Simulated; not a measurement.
**Settings compared: VCl₄O**

input.yaml:

```yaml
crystal:
  lattice:
    - [-0.000473, 0.004751, 4.001313]
    - [4.279088, -4.260501, 1.995113]
    - [4.242328, 4.223268, -1.996116]
  atoms:
    - { symbol: V, position: [0.005026, 0.012269, 0.995745] }
    - { symbol: O, position: [0.56352, 0.9938, 0.998382] }
    - { symbol: Cl, position: [0.362499, 0.8008, 0.297183] }
    - { symbol: Cl, position: [0.135844, 0.666915, 0.820798], spin: 0.3 }
    - { symbol: Cl, position: [0.791977, 0.210354, 0.642532] }
    - { symbol: Cl, position: [0.021449, 0.307123, 0.184024] }
kpoints:
  mp_grid: { grid: [5, 3, 3], shift: [0.0, 0.0, 0.5] }
magnetization:
  spin_polarized: true
scf:
  occupations: { method: fermi_dirac }
hamiltonian:
  pseudopotentials: { kind: paw }
  xc: r2scan
basis:
  ecutwfc: 500
output:
  forces: true
  stress: true
  eigenvalues: true
  write_density: true
  write_potential: true
  elf: true
  volumetric_format: npy
```

Launch command:

```bash
dft run input.yaml --threads 1 --pin off --max-ram 2560MiB --backend cpu --events-out ev --progress --plain --runs-dir out
```

Origin of the cell: a cell with some sites substituted, so it need not be a known compound.

The smearing width isn't typed, so it takes its default of 0.1 eV.

Output of this run (shortened):

```
SCF iter   1: F=—  HF=-7825.745885 eV  Δρ=5.35e-2  dr2=3.53e1  dr2_τ=1.93e-1  dr2_m=1.15e-2  M=0.352 μB ∫|m|=0.413 μB
SCF iter   2: F=—  HF=-7824.473347 eV  Δρ=3.78e-2  dr2=8.33e0  dr2_τ=2.09e-1  dr2_m=3.09e-2  M=0.698 μB ∫|m|=0.724 μB  κ⁻¹=1.0e0(r=1)
SCF iter   3: F=—  HF=-7823.646223 eV  Δρ=1.46e-2  dr2=1.37e0  dr2_τ=1.29e-2  dr2_m=2.06e-2  M=0.725 μB ∫|m|=0.767 μB  defer=18  κ⁻¹=1.5e-2(r=2)
SCF iter   4: F=—  HF=-7823.533551 eV  Δρ=9.50e-3  dr2=1.01e0  dr2_τ=4.16e-3  dr2_m=1.07e-2  M=0.830 μB ∫|m|=0.914 μB  defer=18  κ⁻¹=2.3e-3(r=3)
SCF iter   5: F=—  HF=-7823.451286 eV  Δρ=3.88e-3  dr2=1.70e-1  dr2_τ=1.23e-3  dr2_m=1.46e-3  M=0.952 μB ∫|m|=1.153 μB  defer=18  κ⁻¹=3.4e-4(r=4)
[… 18 lines left out …]
SCF iter  24: F=—  HF=-7823.472807 eV  Δρ=3.55e-6  dr2=4.88e-8  dr2_τ=4.97e-10  dr2_m=8.39e-9  M=0.959 μB ∫|m|=1.445 μB  κ⁻¹=4.3e-5(r=8)
SCF iter  25: F=—  HF=-7823.472807 eV  Δρ=2.33e-6  dr2=2.59e-8  dr2_τ=1.38e-10  dr2_m=1.56e-9  M=0.959 μB ∫|m|=1.445 μB  κ⁻¹=2.2e-4(r=8)
SCF iter  26: F=—  HF=-7823.472807 eV  Δρ=1.64e-6  dr2=1.16e-8  dr2_τ=1.61e-10  dr2_m=9.49e-10  M=0.959 μB ∫|m|=1.445 μB  κ⁻¹=2.6e-4(r=8)
SCF iter  27: F=—  HF=-7823.472807 eV  Δρ=1.92e-6  dr2=1.17e-8  dr2_τ=1.87e-10  dr2_m=1.05e-9  M=0.959 μB ∫|m|=1.445 μB  κ⁻¹=1.5e-4(r=8)
SCF iter  28: F=-7823.472807 eV  HF=-7823.472807 eV  Δρ=1.70e-6  dr2=9.80e-9  dr2_τ=1.22e-10  dr2_m=5.98e-10  M=0.959 μB ∫|m|=1.445 μB
SCF 1 converged in 28 iterations: F = -7823.472807 eV  dr2 = 9.80e-9
this state was not tested for a lower state beside it, because the mixer in use, unlike msr1, does not test its closes by its own steps (another_mixer; see scf.mixing.algorithm and scf.lower_state_search)
SCF converged after 28 iterations
Magnetization: 0.9588 μB (23.9794 up, 23.0206 down)
Absolute magnetization: 1.4449 μB (∫|ρ↑−ρ↓|, with the PAW one-centre terms)
Spin contamination: 0.0327 ħ² per cell (⟨S²⟩ above its minimum at these occupations)
Per-site moments (μB) at R_I (Å): [(-0.160680, 0.747493), (0.153085, 0.747493), (0.227963, 0.925956), (0.299493, 0.967384), (0.190156, 1.005760), (0.058045, 0.878470)]
Free energy (F): -7823.472807 eV
Harris-Foulkes:  -7823.472807 eV  (|F-HF|=5.28e-9)
Internal energy: -7823.333075 eV  (E = F + TS)
E sigma→0 (E₀):  -7823.402941 eV
Entropy (-TS):   -0.139732 eV (-23.289 meV/atom)
Fermi energy:    1.039773 eV
--- Per-component energies (eV) ---
  E_band       = -534.339496
  E_kinetic    = 1139.736448
  E_local      = -3923.887422  (includes V_loc(G=0)·N_el)
  E_nonlocal   = 108.862618
  E_hartree    = 1562.707532
  E_xc         = -609.567097
  E_vxc        = -819.657662  (∫ρ·V_xc dr)
  E_paw        = -3940.583377  (= ΣΔE_a)
  E_vpaw       = -212.577568  (= ΣTr[D̂ρ^β])
  E_aug_tail   = 0.001294  (compensation charges beyond the density's cutoff)
  E_vtau       = 47.767517  (kinetic-family band-sum trace: ∫τ·v_τ [+ j·A + Jᵃ·Aᵃ] dr)
  E_ewald      = -2159.759723
  E_core_change = -0.843349  (= ΣΔE_core)
[… 5 lines left out …]
  atom   2  O      0.142151    -0.844228     4.151715
  atom   3  Cl    -0.054026     0.308430    -0.155223
  atom   4  Cl     0.271995    -0.240967     0.177328
  atom   5  Cl     0.110062     1.444518    -0.080071
  atom   6  Cl     0.431445    -0.261732     0.040424
  max |Σ_I F_I| component: 4.44e-5 eV/Å
--- Stress (GPa, compression-positive) ---
        0.059776      -0.732202      -0.789858
       -0.732207      -3.100055       0.360996
       -0.789859       0.360997     -11.869692
  P = ⅓ Tr σ = -4.9700 GPa (-49.700 kbar)
```

The same input was run again with these changes:

1. `hamiltonian.hubbard` default → { sites: [{ species: V, l: d, u_eff: 6.0 }], double_counting: fll }
2. `hamiltonian.pseudopotentials` { kind: paw } → { kind: nc, accuracy: standard }; `hamiltonian.hubbard` default → { sites: [{ species: V, l: d, u_eff: 1.0 }], double_counting: amf }
3. `hamiltonian.hubbard` default → { sites: [{ species: V, l: d, u_eff: 1.0 }], double_counting: amf }; `hamiltonian.xc` r2scan → pbe; `scf.mixing.preconditioner` default → resta
4. `hamiltonian.xc` r2scan → PBE-sol; `scf.max_iter` default → 80

| run | end | SCF iterations | P (GPa) | max force component (eV/Å) | moment (μB) | ΔE(σ→0) (meV/atom) |
| --- | --- | --- | --- | --- | --- | --- |
| base | converged | 28 | -4.97 | 4.152 | 0.96 | 0 |
| 1 | cut by time | 92 | – | – | – | – |
| 2 | converged | 25 | -6.35 | 4.813 | 0.90 | – |
| 3 | converged | 40 | -3.19 | 3.734 | 0.79 | – |
| 4 | input refused | 0 | – | – | – | – |

Energies are compared only where functional, datasets, charge and starting cell are the same.

Caveats of the base run: one start, so the magnetic state may not be the lowest; the k mesh is coarse if the cell is a metal.

Run 2: the cutoff lies below the datasets' advice; the norm-conserving files were made for PBE, not for this functional.

The base run ran for 72 s of wall time on 1 CPU thread(s) of a shared host, from the program's own first density.
